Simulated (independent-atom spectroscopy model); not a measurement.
## X-ray fluorescence of SiPb₂Se₄

Material: SiPb₂Se₄, density 6.041 g/cm³ (from a DFT-relaxed cell). Calculated with the Sherman equation for a thick sample under monochromatic light: primary fluorescence only, ideal detector. Only a fixed set of main lines is modelled (Kα, Kβ; from Sc Lℓ, Lη, Lα, Lβ1-4,6,15, Lγ1-3; from Gd Mα and Mβ, which are rough), and Siegbahn partners within 80 eV are merged at their weighted mean. Lines under 1 keV or 0.3 % are left out.

Conditions: 17.479 keV photons, incidence 45°, take-off 45° from the surface.

```
energy (keV)  assignment  relative intensity  depth (μm)
       2.347    Pb Mα1,2                 1.1        0.77
       2.444       Pb Mβ                0.68        0.84
       9.184       Pb Lℓ                 2.8         5.6
      10.450      Pb Lα2                 6.4         6.6
      10.551      Pb Lα1                57.0         6.7
      11.208    Se Kα1,2               100.0         7.2
      11.349       Pb Lη                 1.1         7.3
      12.142      Pb Lβ6                0.96         7.8
      12.307      Pb Lβ4                 3.5         7.9
      12.494    Se Kβ1,3                16.7         8.0
      12.614      Pb Lβ1                43.0         8.0
      12.620   Pb Lβ2,15                14.6         8.1
      12.652      Se Kβ2                0.93         8.1
      12.794      Pb Lβ3                 2.9         5.9
      14.765      Pb Lγ1                 6.3         5.7
      15.097      Pb Lγ2                0.68         5.9
      15.216      Pb Lγ3                0.73         5.4
```

The depth is the 1/e sampling depth of each line in this geometry.

No peak is listed for Si: its lines are not excited, lie outside the range or fall under the cut.
